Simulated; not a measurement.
Scan of one atom of the cell for HgS (cinnabar type, space group P3_221)

Starting cell, HgS (cinnabar type, space group P3_221):

```
HgS
1.0
    4.46492     0.00000     0.00000
   -2.23246     3.86673     0.00000
    0.00000     0.00000     9.75823
Hg S
3 3
Direct
  0.76921   0.00000   0.66667
  0.00000   0.76921   0.33333
  0.23079   0.23079   0.00000
  0.44688   0.00000   0.16667
  0.00000   0.44688   0.83333
  0.55312   0.55312   0.50000
```

In this cell atom 3 (Hg, nearest neighbour S at 2.373 Å; its periodic images, 4.5 Å or more away, move with it) is moved by s along Cartesian [110], unit vector (0.707, 0.707, 0.000); all other atoms and the cell stay fixed.

All values below come from PBE (plane waves to 420 eV, PAW, scalar-relativistic). k mesh 7×7×3 (Γ-centred), Fermi-Dirac smearing 0.05 eV. Energies are smeared free energies. Stress and pressure are positive under compression. F∥ is the force on the atom along that direction. F⊥ is the part of the force across the line. HgS was relaxed with its symmetry unable to fall. Spin-orbit coupling is left out, though Hg is heavy. The relaxed volume of HgS is well above the measured one; the method has no dispersion term. ΔE is measured from the undisplaced structure.

```
s (Å)   ΔE (meV/cell)  |F⊥| (eV/Å)  P (GPa)  F∥ (eV/Å)
------  -------------  -----------  -------  ---------
-0.470          229.3        1.213     0.02      0.889
-0.376          151.4        1.040     0.05      0.762
-0.282           87.1        0.822     0.06      0.601
-0.188           39.2        0.567     0.06      0.414
-0.094            9.8        0.289     0.04      0.209
0.000             0.0        0.000     0.00      0.000
0.094             9.6        0.283    -0.06     -0.202
0.188            37.3        0.546    -0.12     -0.383
0.282            80.6        0.775    -0.20     -0.533
0.376           136.3        0.961    -0.30     -0.645
0.470           200.6        1.097    -0.40     -0.714
```

Key numbers:

- Energy at s = 0.470 Å: 200.6 meV/cell
- Force along the line at s = -0.470 Å: 0.889 eV/Å
- Symmetry of the curve: not even: the negative side lies higher at ±0.470 Å
- Shape of the curve: a single well with its minimum at or next to zero displacement
- Force constant k = d²E/ds² at s = 0 (finite differences): 2.21 eV/Å²
- Harmonic estimate at the end of the scan: ½ks² = 243.7 meV/cell against the computed 200.6 meV/cell, so the well is softer than harmonic there

The 11 points together took very roughly 5 core-minutes.

(For displaced atoms, the force is minus the slope of the energy, and its curvature is a force constant, which sets phonon frequencies.)
